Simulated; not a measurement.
Settings and field gradients in SF6

Cell: a computed structure from the Materials Project (it need not be an observed phase), atoms as given.

```xyz
21
Lattice="8.1049 0.0000 0.0000 -4.0524 7.0190 0.0000 0.0000 0.0000 4.6128" Properties=species:S:1:pos:R:3 pbc="T T T"
S     4.0524    2.3397    4.3666
S     0.0000    4.6794    0.2462
S     0.0000    0.0000    2.3064
F    -1.1160    5.3237    3.9481
F     0.0000    3.3908    3.9481
F     1.1160    5.3237    3.9481
F    -2.9370    6.3750    1.3957
F     0.0000    1.2880    1.3957
F     2.9370    6.3750    1.3957
F     1.1155    0.6440    3.2171
F     4.0524    5.7310    3.2171
F     6.9894    0.6440    3.2171
F     1.1154    4.0354    1.1580
F     0.0000    5.9673    1.1580
F    -1.1154    4.0354    1.1580
F     5.1678    2.9837    3.4548
F     4.0524    1.0517    3.4548
F     2.9370    2.9837    3.4548
F     5.1684    1.6954    0.6646
F     4.0524    3.6283    0.6646
F     2.9365    1.6954    0.6646
```

Sites (sets of like atoms) are named by element and the number of their first atom in this list.

Reference run. Computed with an electronic-structure code: DFT, PBE, plane waves and PAW, scalar-relativistic, 420 eV cutoff, Γ-centred 4×4×5 k-points, Fermi–Dirac smearing 0.02 eV.

It gives V_zz (10²¹ V/m²) F4 28.0 (η 0.00), among others. Each of these runs changes the input as listed (caps on SCF iterations aside):

A. hamiltonian.xc: pbe → b3-lyp
B. basis.ecutwfc: not typed → 600 eV

Q: Which of these changes matter for the gradients?

A: 

```json
{"run": "A", "F4 V_zz (η)": "–", "largest change of a gradient tensor, all atoms": "–", "note": "refused: hamiltonian.xc: unknown variant `b3-lyp`"}
{"run": "B", "F4 V_zz (η)": "28.1 (0.00)", "largest change of a gradient tensor, all atoms": "0.09", "note": "converged"}
```

Run B moves a gradient tensor by up to 0.09, on F7 (V_zz from 27.9 to 28.0). Run A holds an unknown functional.

On the reference run: At this cell the PBE pressure is 5 GPa, so with PBE the cell would grow if it were relaxed. The entry's cell may itself be off. The largest force is 0.5 eV/Å, so the atoms aren't at the calculated equilibrium and relaxing them would move these values.
